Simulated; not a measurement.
**GdB (rocksalt structure)**

Method: PBE+U (U_eff = 6 eV on Gd 4f), scalar-relativistic; collinear spin; PAW, 420 eV, 10×10×10 k-mesh, Gaussian smearing of 0.05 eV. The datasets are the program's generated set soft_2.

```
Gd B
1.0
     0.00000    2.71004    2.71004
     2.71004    0.00000    2.71004
     2.71004    2.71004    0.00000
Gd B
1 1
Direct
  0.50000 0.50000 0.50000
  0.00000 0.00000 0.00000
```

This is a trial structure made by placing the elements on a prototype's sites, so it needn't be the stable form.

Magnetic state: ferromagnetic, site spin moments Gd 7.14; B 0.37 μB.

The cell is relaxed to zero pressure at this level.

Path: Γ–X–U | K–Γ–L–W–X, with Γ = (0.000, 0.000, 0.000), X = (0.500, 0.000, 0.500), U = (0.625, 0.250, 0.625), K = (0.375, 0.375, 0.750), L = (0.500, 0.500, 0.500), W = (0.500, 0.250, 0.750) in reciprocal vectors of the calculation's cell.

Levels between -4 and 4 eV from the Fermi level at the path's named points:
```tsv
point	spin	below E_F (eV)	above E_F (eV)
Γ	up		1.96 1.96 1.96 2.33 2.33 2.33 3.33 3.33
Γ	down		2.23 2.23 2.23 2.98 2.98 2.98
X	up	-0.85 -0.36	1.32 1.32
X	down		0.06 0.51 1.71 1.71
U and K	up	-1.49 -0.95	0.01 2.34
U and K	down	-0.69 -0.06	0.70 2.81
L	up	-3.45 -1.08 -1.08	
L	down	-3.96 -2.66 -0.27 -0.27	3.99
W	up	-0.99 -0.94 -0.94	3.92 3.92
W	down	-0.32 -0.07 -0.07	3.81 3.81
```

Q: By these bands, is it a metal or an insulator, and if it has a gap, where are the band edges on this path?

A: A metal: bands cross the Fermi level.

It ran for 11 s on 2 threads of Arm Neoverse V2, on a shared host, peak memory 0.44 GiB.

Spin–orbit coupling, which matters for such heavy elements, is left out. The run wasn't fully tested for a lower electronic state. Site moments are of spin, integrated over atomic spheres.
